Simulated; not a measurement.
Values for one crystal, relaxed and computed with PBEsol (plane waves, PAW); other levels are named.

| Quantity | Value |
|---|---|
| Volume per atom | 17.39 Å³ |
| Band gap | 2.73 eV (indirect) |
| Zero-point energy | 41.8 meV/atom |
| Hill bulk and shear moduli | 78.2 and 54.8 GPa |
| Formation energy from the elements (no fitted shifts) | -143 kJ/mol-atom |
| Bulk modulus (Birch–Murnaghan fit) | 78.1 GPa |
| Static dielectric constant ε0 (ions relaxed, cell fixed) | 14.8 |

Q: Pick the material that matches.
A. ZnS, zinc blende
B. MgO, P6_3/mmc (Mg on 2c, O on 2d)
C. PbS, zinc blende
D. MgS, rock salt

A: D, MgS, rock salt

Space group Fm-3m (rock salt). Symmetry was held in the PBEsol relaxation; phonons on a q-mesh show no instability. The references are the lowest solids computed at this level, not always the standard phases.

Potentials: the earlier of the program's two PAW sets. The files were generated under PBE; for other functionals the program regenerates the frozen cores, and for LDA and PBEsol the local potential too.
